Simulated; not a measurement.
Relaxed-ion elastic tensor of TaRu (rock salt, Fm-3m) in GPa (Voigt order), DFT-r²SCAN with PAW potentials; density 13.57 g/cm³, 17.26 Å³ per atom.

```
  393    125    125    0.0    0.0    0.0
  125    393    125    0.0    0.0    0.0
  125    125    393    0.0    0.0    0.0
  0.0    0.0    0.0  -19.5    0.0    0.0
  0.0    0.0    0.0    0.0  -19.5    0.0
  0.0    0.0    0.0    0.0    0.0  -19.5
```

Is the crystal mechanically stable?

No: the smallest eigenvalue of C is -19.5 GPa.

The start of the workflow was typed in or built on a structure type; neither database checked (COD, Materials Project) lists it. COD files the formula under space group No. 123, 221, so this rock-salt cell is a hypothetical model. The r²SCAN relaxation kept the symmetry of its start. At this level the phase is mechanically unstable. The run is not spin-polarised. Its formation energy is positive at this level, and with a negative C44 the cell is not even metastable. As this level gives no gap, shear constants depend on the k-mesh and smearing (Fermi–Dirac, 0.1 eV here). Scalar-relativistic: spin–orbit coupling is off unless named, which matters more the heavier the elements.

Potentials: the later of the program's two PAW sets.
